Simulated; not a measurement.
Crystals of one structure type (anti-fluorite), relaxed and computed with an electronic-structure code at the PBEsol level (PAW); HSE06 gaps on those cells.

```
crystal  a (Å)  gap (eV)  ΔH_f (eV/atom)  HSE06 gap (eV)  electron conductivity mass (mₑ)  B₀ by P(V) fit (GPa)
-------  -----  --------  --------------  --------------  -------------------------------  --------------------
Li2S     5.654      3.20           -1.36            4.32                             0.39                  42.1
Na2S     6.501      2.43           -1.07            3.54                             0.28                  29.5
K2O      6.335      1.87           -1.04            3.21                             0.39                  30.9
K2S          ?         ?               ?               ?                                ?                     ?
```

Complete the blanks.


- K2S, a (Å): 7.336
- K2S, gap (eV): 2.35
- K2S, ΔH_f (eV/atom): -1.08
- K2S, HSE06 gap (eV): 3.39
- K2S, electron conductivity mass (mₑ): 0.35
- K2S, B₀ by P(V) fit (GPa): 20.0

All cells were relaxed under the symmetry of their starts (and spin orders); stability against distortions was not tested throughout.

Potentials: the later of the program's two PAW sets.

Formation energies count from the lowest solids of the elements computed at the same level, not from gases.
